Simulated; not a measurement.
# Does relaxation matter for the field gradients of ZnS with Rb replacing Zn?

Start: a supercell of ZnS (space group P6_3mc) built from a structure deposited in the COD (the entry's cell lengths or inner coordinates differ somewhat from later room-temperature determinations), with all atoms left at the host's positions.

Space group P31m (No. 157); a = 6.6026, c = 18.6900 Å, γ = 120.00°.

| site | Wyckoff | site symmetry | x | y | z |
| --- | --- | --- | --- | --- | --- |
| Rb | 1a | 3.m | 0.0000 | 0.0000 | 0.0000 |
| Zn2 | 2b | 3.. | 0.3333 | 0.6667 | 0.0000 |
| Zn4 | 1a | 3.m | 0.0000 | 0.0000 | 0.5000 |
| Zn5 | 2b | 3.. | 0.3333 | 0.6667 | 0.5000 |
| Zn7 | 3c | ..m | 0.3333 | 0.3333 | 0.1667 |
| Zn10 | 3c | ..m | 0.3333 | 0.0000 | 0.6667 |
| Zn13 | 3c | ..m | 0.3333 | 0.0000 | 0.3333 |
| Zn16 | 3c | ..m | 0.3333 | 0.3333 | 0.8333 |
| S19 | 1a | 3.m | 0.0000 | 0.0000 | 0.1250 |
| S20 | 2b | 3.. | 0.3333 | 0.6667 | 0.1250 |
| S22 | 1a | 3.m | 0.0000 | 0.0000 | 0.6250 |
| S23 | 2b | 3.. | 0.3333 | 0.6667 | 0.6250 |
| S25 | 3c | ..m | 0.3333 | 0.3333 | 0.2917 |
| S28 | 3c | ..m | 0.3333 | 0.0000 | 0.7917 |
| S31 | 3c | ..m | 0.3333 | 0.0000 | 0.4583 |
| S34 | 3c | ..m | 0.3333 | 0.3333 | 0.9583 |

One atom of each set is listed.

Computed with an electronic-structure code: DFT, PBE, plane waves and PAW, scalar-relativistic, 420 eV cutoff, Γ-centred 3×3×1 k-points, Fermi–Dirac smearing 0.01 eV, cell charge -1.

The largest force at the start is 6.2 eV/Å. Relaxing the ions at fixed cell moves them by 0.746 Å at most (atom 36, S) and 0.244 Å rms.

```
site  moved (Å)                   first shell before    first shell after  V_zz before (10²¹ V/m²)  η before
  Rb      0.499                   4 S at 2.33–2.34 Å   4 S at 2.96–3.02 Å                   -0.006      0.00
 Zn2      0.143                   4 S at 2.33–2.34 Å   4 S at 2.23–2.31 Å                     1.64      0.00
 Zn7      0.068                   4 S at 2.33–2.34 Å   4 S at 2.27–2.35 Å                     1.22      1.00
Zn10      0.030                   4 S at 2.33–2.34 Å   4 S at 2.28–2.34 Å                    -1.08      0.05
Zn16      0.099                   4 S at 2.33–2.34 Å   4 S at 2.27–2.37 Å                    -1.60      0.24
 S19      0.186       3 Zn at 2.33 Å, 1 Rb at 2.34 Å       3 Zn at 2.27 Å                    -9.48      0.00
 S20      0.119                  4 Zn at 2.33–2.34 Å  4 Zn at 2.31–2.33 Å                    -0.59      0.00
 S28      0.108                  4 Zn at 2.33–2.34 Å  4 Zn at 2.28–2.37 Å                     1.10      0.19
 S31      0.023                  4 Zn at 2.33–2.34 Å       4 Zn at 2.33 Å                    -0.61      0.06
 S34      0.746  3 Zn at 2.33–2.34 Å, 1 Rb at 2.33 Å  3 Zn at 2.23–2.27 Å                   -10.17      0.34
```

Q: How do the gradients change?

A: 

```
site  V_zz after  η after  change of V_zz
  Rb        6.85     0.00           +6.86
 Zn2        1.48     0.00           -0.16
 Zn7       -2.40     0.59               –
Zn10       -2.06     0.33           -0.98
Zn16       -3.50     0.63           -1.90
 S19       -9.49     0.00           -0.01
 S20       -0.45     0.00           +0.14
 S28       -2.12     0.32               –
 S31       -0.99     0.19           -0.38
 S34      -11.66     0.94           -1.49
```

The largest change of V_zz along a kept axis is on Rb, from -0.006 to 6.85. In per cent, |V_zz| changes by -10 to +118 on Zn, -23 to +62 on S (all sites that start above 0.5, bar those whose gradient vanishes or changes sign or whose main axis turns by over 40°). Where |V_zz| stays above 0.1 and the axes keep their order, η moves most on S34, from 0.34 to 0.94. On Zn7, S28 the largest principal value lies along another axis in the second run, so the two V_zz can't be compared directly. The table leaves out 6 of the 16 sites, with |V_zz| up to 1.82; their tensors move by 0.61 at most along any direction. The statements above cover all sites. The host's own positions weren't relaxed first, so part of the change far from the defect can be the host's relaxation.

The defect repeats with the cell of 36 atoms, so it feels its images: sites between two images don't show the values beside a lone defect, and zeros or small values of η there can come from the images' arrangement. S and Zn carry a gradient in the pure host already, so the values there aren't the defect's effect alone. A uniform background compensates the cell's charge. Without spin–orbit coupling (the program notes it for Rb) the gradients can shift by some per cent, and by up to a factor of two, as the program warns.
Before: With a gap of 1.0 eV on this mesh, small gradients can still move by 0.1 × 10²¹ V/m² or more as the k-mesh gets denser. The cell keeps the host's lattice, where the PBE pressure is 7 GPa (in a charged cell this depends on the convention for the mean potential). The neighbours have not yet relaxed around the defect (largest force 6.2 eV/Å), so the values at and beside it are those of a strained start, not of the defect in a real crystal.
After: The relaxation keeps the site symmetry 3m of the start, so the impurity can move only along its axis; a start off the site could end lower. With a gap of 0.8 eV on this mesh, small gradients can still move by 0.1 × 10²¹ V/m² or more as the k-mesh gets denser.

Run times: of two timed runs behind this (inputs of 36 atoms), the shorter needed 1.7 min of wall time and the longer 10 min, on one thread of Arm Neoverse V1. Launch command: `dft run input.yaml --threads 1 --pin off --max-ram 3072MiB --backend cpu --events-out ev --progress --plain --runs-dir out`. The machines were shared, and the program was a development build.
